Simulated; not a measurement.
An input:

Input:
```yaml
crystal:
  lattice:
    - [1.6219803152, 0.9364507716, 7.8417044151]
    - [-1.6219803152, 0.9364507716, 7.8417044151]
    - [0.0, -1.8729015432, 7.8417044151]
  atoms:  # starting moments not shown
    - { symbol: Nd, position: [0.0, 0.0, 0.0] }
    - { symbol: Nd, position: [0.7764049758, 0.7764049758, 0.7764049758] }
    - { symbol: Nd, position: [0.2235950242, 0.2235950242, 0.2235950242] }
kpoints:
  mp_grid: { grid: [15, 15, 15] }
basis: { xc_grid: 2 }
hamiltonian:
  xc: lda
  pseudopotentials: { kind: paw }
magnetization: { spin_polarized: true }
scf:
  occupations: { method: gaussian, width: 0.1 }
relax:
  f_tol: 0.01
  max_steps: 60
  cell: { stress_tol: 0.008 }
output: { eigenvalues: true, populations: true }
```

Question: How many symmetry operations and irreducible k-points will the run report?

Answer: 12 operations, 344 of 3375 k-points.

Question: With a cutoff of 420 eV, how many plane waves at Γ?

Answer: 1437.

It took around 16 core-minutes (rough) on shared server cores.

Space group R-3m (9R (Sm type)). The first step of the workflow began from a Materials Project structure, measured or hypothetical; the Crystallography Open Database copy checked does not list it. It is not the phase usual at ambient conditions (space group No. 194). The LDA relaxation kept the symmetry of its start; its stability against distortions is not shown here. The run started spin-polarised and ended ferromagnetic, the only order run, not a proven ground state. Caveat: open 4f shells can settle in a state that is not the lowest. No Hubbard U is applied. Spin–orbit coupling is left out wherever it is not named.

Potentials: the later of the program's two PAW sets.

The program is a plane-wave DFT code.
